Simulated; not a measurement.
A starting guess for Gd:

```
CELL_PARAMETERS angstrom
      3.64000     0.00000     0.00000
     -1.82000     3.15233     0.00000
      0.00000     0.00000     5.78032
ATOMIC_POSITIONS crystal
  Gd 0.33333 0.66667 0.75000
  Gd 0.66667 0.33333 0.25000
```
Starting moments (μB, in the order of the atoms Gd Gd): 7.0 7.0.

Task: What pressure does plane-wave PAW PBE find here?

Result: 0.5 GPa.

Task: Cell and atoms are relaxed under the start's symmetry. What changes?

Result: The volume grows by 1.3 % and the energy changes by -1 meV/atom; space group P6_3/mmc. Structure at the end of this first relaxation, on a coarse k-mesh:
```
CELL_PARAMETERS angstrom
      3.64777     0.00000     0.00000
     -1.82389     3.15907     0.00000
      0.00000     0.00000     5.83055
ATOMIC_POSITIONS crystal
  Gd 0.33333 0.66667 0.75000
  Gd 0.66667 0.33333 0.25000
```

Symmetry was held in the PBE relaxation, as lowered by the spin order. The runs shown start from the moments given; the last run of the workflow is antiferromagnetic, chosen from 5 collinear starts compared on coarse meshes (ties went to the first, and starts can fall back to one state), not a proven ground state. Textbook magnetic order: ferromagnetic. The 4f shell is in the valence, and the state reached may lie above the lowest one. No Hubbard U is applied. Scalar-relativistic: spin–orbit coupling is off unless named, which matters more the heavier the elements.

Potentials: the later of the program's two PAW sets.
